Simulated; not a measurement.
A geometry of ZnAu away from equilibrium: step 5 of the relaxation of a relaxed ZnAu cell displaced along its unstable phonon at q = (½, ½, 0) of its primitive reciprocal cell (54i cm⁻¹), largest move 0.15 Å. Calculation: PBE (plane waves to 420 eV, PAW, scalar-relativistic). Γ-centred k-mesh 11×11×11 on the run's cell (coarser than for final values), Fermi–Dirac smearing 0.05 eV. The plane waves were selected for a different cell earlier on the path.

```
CELL_PARAMETERS angstrom
      0.00000     4.82634     5.44475
      2.41317     2.41317     5.44475
      2.41317     2.41317     0.00000
ATOMIC_POSITIONS crystal
  Au 0.00000 0.10850 0.89150
  Au 0.50000 0.89150 0.10850
  Zn 0.00000 0.62473 0.37527
  Zn 0.50000 0.37527 0.62473
```

Give the Cartesian forces on all atoms (eV/Å).


```json
[
 {"atom": "Au1", "Fx": "0.00", "Fy": "0.00", "Fz": "-0.46"},
 {"atom": "Au2", "Fx": "0.00", "Fy": "0.00", "Fz": "0.46"},
 {"atom": "Zn3", "Fx": "0.00", "Fy": "0.00", "Fz": "-0.26"},
 {"atom": "Zn4", "Fx": "0.00", "Fy": "0.00", "Fz": "0.26"}
]
```

The path ends in P4/nmm (No. 129) (AFLOW prototype AB_tP4_129_c_c (B11, as in TiCu)). No spin polarisation in the result.

The run could not lose the symmetry of its start: the end is stationary, and may be a saddle point rather than a minimum.

The end of the path is a generated cell of ZnAu: the first start was made by placing the elements on the sites of a structure type, and the end was not matched to a known phase here, so it may be hypothetical. Known forms of ZnAu include space group No. 221.
